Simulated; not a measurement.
An input:

Input:
```yaml
crystal:
  lattice:
    - [0.0, 1.945, 1.945]
    - [1.945, 0.0, 1.945]
    - [1.945, 1.945, 0.0]
  atoms:
    - { symbol: Pd, position: [0.0, 0.0, 0.0] }
kpoints:
  mp_grid: { grid: [14, 14, 14] }
basis: { xc_grid: 2 }
hamiltonian:
  xc: pbe
  pseudopotentials: { kind: paw }
scf:
  occupations: { method: gaussian, width: 0.1 }
relax:
  f_tol: 0.02
  max_steps: 150
  cell: {}
output: { eigenvalues: true }
```

Task: How many symmetry operations and irreducible k-points will the run report?

Result: 48 operations, 104 of 2744 k-points.

Task: With a cutoff of 420 eV, how many plane waves at Γ in the starting cell?

Result: 283.

It took about 12 core-seconds (a rough figure) on shared server cores.

Space group Fm-3m (fcc (Cu type)). Symmetry was held in the PBE relaxation. The run is not spin-polarised.

Potentials: the later of the program's two PAW sets.

The program is a plane-wave DFT code.
